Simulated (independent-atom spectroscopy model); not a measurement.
Calculated: refractive index n = 1 − δ + i β from Henke atomic scattering factors, independent atoms; the tables cover 30 eV to 30 keV.

The intended calculation: ErMgAg, density 7.297 g/cm³, photon energy 524.9 eV.

Task: The run returned δ = 2.236e+00 and β = 1.696e+00. What was wrong with the input?

Result: The density was typed in kg/m³, 1000 times too large, and δ and β scale with it. The sound input gives δ = 2.236e-03 and β = 1.696e-03. The typed input was:

```yaml
formula: ErMgAg
density: 7297   # g/cm3
photon_energy: 524.9   # eV
```
